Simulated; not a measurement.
Q: ZrSi₂ in space group Cmcm (No. 63; Si on 4c, Si on 4c, Zr on 4c) is relaxed with plane-wave PAW PBEsol. What lattice parameters of the conventional cell result?

A: a = 3.674 Å, b = 14.571 Å, c = 3.656 Å.

Q: Give the free coordinates with the occupied sites.

A: In one choice of origin and axes:

| atom | site | symmetry | x | y | z |
|---|---|---|---|---|---|
| Si | 4c | m2m | 0.0000 | 0.0540 | 0.2500 |
| Si | 4c | m2m | 0.0000 | 0.2499 | 0.7500 |
| Zr | 4c | m2m | 0.0000 | 0.3952 | 0.2500 |

Q: Is it a metal or does it have a gap at this level?

A: No gap at this level.

The cell was relaxed with PBEsol under the symmetry of its start. The run is not spin-polarised. Scalar-relativistic: spin–orbit coupling is off unless named, which matters more the heavier the elements.

Potentials: the later of the program's two PAW sets.
